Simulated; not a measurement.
SiMo₃:
```
CELL_PARAMETERS angstrom
      0.00000     3.06988     3.06988
      3.06988     0.00000     3.06988
      3.06988     3.06988     0.00000
ATOMIC_POSITIONS crystal
  Si 0.00000 0.00000 0.00000
  Mo 0.50000 0.50000 0.50000
  Mo 0.25000 0.25000 0.25000
  Mo 0.75000 0.75000 0.75000
```

Relaxed with PBEsol. Special points in fractions of this cell's reciprocal vectors: Γ (0.000, 0.000, 0.000); X (0.500, 0.000, 0.500); U (0.625, 0.250, 0.625); K (0.375, 0.375, 0.750); L (0.500, 0.500, 0.500); W (0.500, 0.250, 0.750).

List the band energies nearest the Fermi level at these points for DFT-PBEsol with PAW potentials.

In eV from the Fermi level; about four levels below and three above (degenerate sets whole), none deeper than 8.9 eV; points with the same levels are listed once.

```
k                                below                above
-  -----------------------------------  -------------------
Γ  -4.56 -4.56 -4.56 -2.08 -2.08 -2.08       1.52 1.52 1.52
X              -2.64 -2.63 -2.63 -1.30       0.40 0.40 0.84
U              -1.91 -0.65 -0.37 -0.10       0.38 0.85 1.97
L        -1.67 -1.67 -0.77 -0.77 -0.53  1.67 1.67 2.01 2.01
W        -2.40 -2.40 -1.44 -1.44 -0.49       0.11 0.93 1.02
```

Space group Fm-3m. A made-up cell: these elements were put on the sites of a structure type; neither database checked (COD, Materials Project) lists it. COD files the formula under space group No. 223. Its standing as an ambient phase is unchecked. The PBEsol relaxation kept the symmetry of its start; its stability against distortions is not shown here. No spin polarisation was allowed. Scalar-relativistic: spin–orbit coupling is off unless named, which matters more the heavier the elements.

Potentials: the earlier of the program's two PAW sets. The files were generated under PBE; for other functionals the program regenerates the frozen cores, and for LDA and PBEsol the local potential too.
